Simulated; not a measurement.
NaHO in space group P2_1/m (No. 11; Na on 2e, H on 2e, O on 2e), plane-wave PAW PBE. The conduction-band minimum lies at Γ, with 1 equivalent valley. Second derivatives d²E/dk² of the lowest band at one valley (eV·Å²), along Cartesian directions:…

```json
[
 {"direction": "[100]", "d²E/dk²": "15.85"},
 {"direction": "[010]", "d²E/dk²": "16.84"},
 {"direction": "[001]", "d²E/dk²": "13.33"},
 {"direction": "[110]", "d²E/dk²": "16.35"},
 {"direction": "[101]", "d²E/dk²": "14.58"},
 {"direction": "[011]", "d²E/dk²": "15.08"}
]
```

**Question.** Find the principal effective masses, the density-of-states mass and the conductivity mass.

**Answer.** Off-diagonal terms follow from H_xy = H[110] − (H_xx + H_yy)/2, and m*/mₑ = 7.620 eV·Å² over each eigenvalue: 0.45, 0.48, 0.57. One valley's DOS mass (m₁m₂m₃)^(1/3) = 0.50, conductivity mass 3/(Σ 1/mᵢ) = 0.50 mₑ.

**Question.** What effective density of states Nc follows at 300 K for parabolic valleys?

**Answer.** Nc = 2.509e19 × 1 × (0.50)^(3/2) ≈ 8.9e18 cm⁻³.

The workflow started from a Materials Project entry (that database holds measured and hypothetical structures alike); the Crystallography Open Database files this formula in space group No. 11, but the cells were not matched. Its standing as an ambient phase is unchecked. Symmetry was held in the PBE relaxation; its stability against distortions is not shown here.

Potentials: the later of the program's two PAW sets.

Edges and masses are those of Kohn–Sham bands, whose gap is no quasiparticle gap.
